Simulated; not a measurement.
**What a change of settings does: CdPd**

First run: DFT, PBEsol, all-electron LAPW, scalar-relativistic.

Command: `dft run input.yaml --threads 1 --pin off --max-ram 2048MiB --backend cpu --events-out ev --progress --plain --runs-dir out` It took 64 s on 1 thread of Arm Neoverse V1, with other jobs on the host, peak memory 0.69 GiB.

```yaml
crystal:
  lattice:
    - [3.0372617788, 0.0, 0.0]
    - [0.0, 3.0372617788, 0.0]
    - [0.0, 0.0, 3.69349435]
  atoms:
    - { symbol: Cd, position: [0.0, 0.0, 0.0] }
    - { symbol: Pd, position: [0.5, 0.5, 0.5] }
kpoints:
  mp_grid: { grid: [12, 12, 10] }
  band_path:
    path:
      - [0.0, 0.0, 0.0]
      - [0.0, 0.5, 0.0]
      - [0.5, 0.5, 0.0]
      - [0.0, 0.0, 0.0]
      - [0.0, 0.0, 0.5]
      - [0.0, 0.5, 0.5]
      - [0.5, 0.5, 0.5]
      - [0.0, 0.0, 0.5]
      - [0.0, 0.5, 0.0]
    npoints: 14
scf:
  occupations: { method: fermi_dirac, width: 0.05 }
hamiltonian:
  xc: pbesol
  pseudopotentials: { kind: all_electron, lapw: { basis_error: 0.001 } }
output:
  forces: true
  stress: true
  eigenvalues: true
  populations: true
```

The base volume is that of a database entry, with shape and atoms relaxed on PAW files at held volume, so it needn't be at zero pressure; the structure needn't be the stable phase, at rest or compressed.

It converges in 11 SCF iterations at a pressure of -4.30 GPa.

The input is then changed:

```diff
+  symmetry: { detect: false }
 kpoints:
-  mp_grid: { grid: [12, 12, 10] }
+  mp_grid: { grid: [4, 4, 3] }
   band_path:
   populations: true
+accuracy: low
```

Predict the outcome of the changed run.

It converges in 8 SCF iterations at a pressure of -4.51 GPa. More than one line changes, and not each need have an effect. Some of the changed settings are coarser than converged work would use. Results part of its log:
```
SCF 1 converged in 8 iterations: F = -289406.308653 eV  dr2 = 3.76e-8
NSCF: frozen V_eff on 113 k-points
SCF converged after 8 iterations
Free energy (F): -289406.308653 eV
Harris-Foulkes:  -289406.308653 eV  (|F-HF|=7.32e-8)
Internal energy: -289406.292403 eV  (E = F + TS)
E sigma→0 (E₀):  -289406.300528 eV
Entropy (-TS):   -0.016250 eV (-8.125 meV/atom)
Fermi energy:    19.366736 eV
--- Per-component energies (eV) ---
  E_band       = -3498.279668
  E_kinetic    = 302603.336817
  E_xc         = -7994.616289
  E_electrostatic = -584015.012932  (all electrons and nuclei)
  E_smearing   = -0.016250  (= −TS)
  E_closure    = 0.000000  (closes the sum)
  E_atoms      = -289399.918435  (free atoms, spherical and without spin; not in F)
  Σ components = -289406.308653   (vs F -289406.308653, Δ=0.00e0)
  Basis errors (estimates in eV, not in F): energy 2.3e-4 per atom: plane waves 2.1e-4 (1.1e-4 summed), levels above the bands 6.5e-69, relativity 1.8e-8, radial functions 2.2e-5, core shells 2.7e-7; eigenvalues (radial functions only) 2.8e-6; not estimated: angular momenta, meshes, grids; target (lapw.basis_error) 1.0e-3; muffin-tin radii Pd 1.414 Å, Cd 1.419 Å
--- Forces (eV/Å), atoms counted from 1 ---
  atom   1  Cd     0.00000000    -0.00000000     0.00000000
  atom   2  Pd     0.00000000     0.00000000     0.00000000
  max |Σ_I F_I| component: 2.36e-12 eV/Å
--- Stress (GPa, compression-positive) ---
       -3.027876       0.000008      -0.000000
        0.000008      -3.027869      -0.000001
       -0.000000      -0.000001      -7.479345
  P = ⅓ Tr σ = -4.5117 GPa (-45.117 kbar)
--- Band table (eV; the first three rows and the last of 26) ---
  k-point 0: bands = ["-305.3710", "-305.3706", "-305.3706", "-305.3466", "-305.3339", "-83.1548", "-65.0120", "-44.2304", "-44.2304", "-44.2243", "-30.8259", "-30.7208", "-30.7208", "9.9366", "10.0891", "10.6997", "10.9392", "10.9392", "11.2025", "15.6792", "16.0380", "17.4260", "17.4260", "17.7285", "22.0240", "27.3151", "27.3151", "27.9632", "33.7332"]
  k-point 1: bands = ["-305.3710", "-305.3706", "-305.3706", "-305.3466", "-305.3339", "-83.1548", "-65.0119", "-44.2303", "-44.2303", "-44.2254", "-30.8318", "-30.7208", "-30.7208", "10.0293", "10.3057", "10.9679", "10.9679", "11.2331", "12.1826", "15.3864", "15.4994", "16.9477", "16.9477", "17.6584", "18.0989", "29.7544", "29.7544", "32.9387", "33.2210"]
  k-point 2: bands = ["-305.3710", "-305.3706", "-305.3706", "-305.3466", "-305.3339", "-83.1541", "-65.0097", "-44.2446", "-44.2293", "-44.2231", "-30.8231", "-30.7585", "-30.7180", "10.1352", "10.4987", "10.7329", "11.0200", "11.0211", "11.8370", "15.7907", "16.3194", "16.4224", "17.2002", "17.3252", "22.6038", "24.4359", "28.1972", "29.3100", "33.1712"]
  k-point 25: bands = ["-305.3710", "-305.3706", "-305.3706", "-305.3466", "-305.3339", "-83.1518", "-65.0027", "-44.2564", "-44.2564", "-44.2209", "-30.8183", "-30.7882", "-30.7882", "10.0889", "10.4057", "10.4057", "11.1156", "11.6401", "14.9735", "15.4827", "15.4827", "17.3501", "18.3343", "22.3575", "22.3575", "23.2292", "24.8243", "27.0859", "27.0859"]
--- Löwdin populations: 2 sites ---
  site symbol       q [e]
     0     Cd     47.4253
     1     Pd     45.6233
  spilling = 0.010121 (of n_electrons = 94.000000)
```
